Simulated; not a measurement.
BeI2 in space group Ibam (No. 72; Be on 4a, I on 8j), DFT-PBE with PAW potentials. The conduction-band minimum lies on the G0–X line, 28 % of the way from G0, with 2 equivalent valleys. Second derivatives d²E/dk² of the lowest band at one valley (eV·Å²), along Cartesian directions:

```json
[
 {"direction": "[100]", "d²E/dk²": "7.494"},
 {"direction": "[010]", "d²E/dk²": "5.769"},
 {"direction": "[001]", "d²E/dk²": "11.34"},
 {"direction": "[110]", "d²E/dk²": "6.628"},
 {"direction": "[101]", "d²E/dk²": "9.418"},
 {"direction": "[011]", "d²E/dk²": "8.517"}
]
```

Problem. Find the principal effective masses, the density-of-states mass and the conductivity mass.

Solution. Off-diagonal terms follow from H_xy = H[110] − (H_xx + H_yy)/2, and m*/mₑ = 7.620 eV·Å² over each eigenvalue: 0.67, 1.0, 1.3. One valley's DOS mass (m₁m₂m₃)^(1/3) = 0.97, conductivity mass 3/(Σ 1/mᵢ) = 0.93 mₑ.

Problem. What effective density of states Nc follows at 300 K for parabolic valleys?

Solution. Nc = 2.509e19 × 2 × (0.97)^(3/2) ≈ 4.8e19 cm⁻³.

The workflow started from a Materials Project entry (that database holds measured and hypothetical structures alike); the Crystallography Open Database files this formula in space group No. 72, but the cells were not matched. Whether it is the stable phase at ambient conditions was not checked. Symmetry was held in the PBE relaxation; whether a distortion lowers the energy is not shown. The volume lies over 15 % above that of the usual cell of this phase: another minimum, or an error of the functional. A crystal of weakly bound chains computed without a dispersion correction: the cell and the soft elastic constants depend strongly on that. Scalar-relativistic: spin–orbit coupling is off unless named, which matters more the heavier the elements.

Potentials: the later of the program's two PAW sets.

Edges and masses are those of Kohn–Sham bands, whose gap is no quasiparticle gap.
